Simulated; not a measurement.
**Sn$_{3}$Bi: how the smearing width on a coarse mesh moves the results**

Theory: DFT PBEsol, scalar-relativistic, plane waves, PAW.

```
Sn Bi
1.0
     0.00000    3.84902    3.84902
     3.84902    0.00000    3.84902
     3.84902    3.84902    0.00000
Sn Bi
3 1
Direct
  0.00000 0.00000 0.00000
  0.25000 0.25000 0.25000
  0.75000 0.75000 0.75000
  0.50000 0.50000 0.50000
```

```
plane-wave cutoff : 420 eV
Γ-centred k-mesh  : 5×5×5
spin treatment    : unpolarised
```

The atoms are held and the smearing width on a coarse mesh is swept. Energies are extrapolated to zero smearing and count from the reference run, 10×10×10 Γ-centred mesh, Gaussian smearing 0.1 eV. The cell isn't necessarily relaxed at this level. Spin–orbit coupling is left out. Pressure is positive in compression.

| rule, width (eV) | ΔE (meV/atom) | ΔF, free energy (meV/atom) | P (GPa) |
| --- | --- | --- | --- |
| Gaussian 0.01 | 45.5 | 46.4 | -1.77 |
| Gaussian 0.05 | 45.5 | 45.3 | -1.82 |
| Gaussian 0.1 | 44.9 | 42.7 | -1.75 |
| Gaussian 0.2 | 44.3 | 34.1 | -1.72 |
| Gaussian 0.4 | 39.7 | 3.81 | -1.72 |

Cost: 5 runs of about 0.22 core-minutes in all, on Intel Xeon Processor @ 2.70GHz (shared hosts).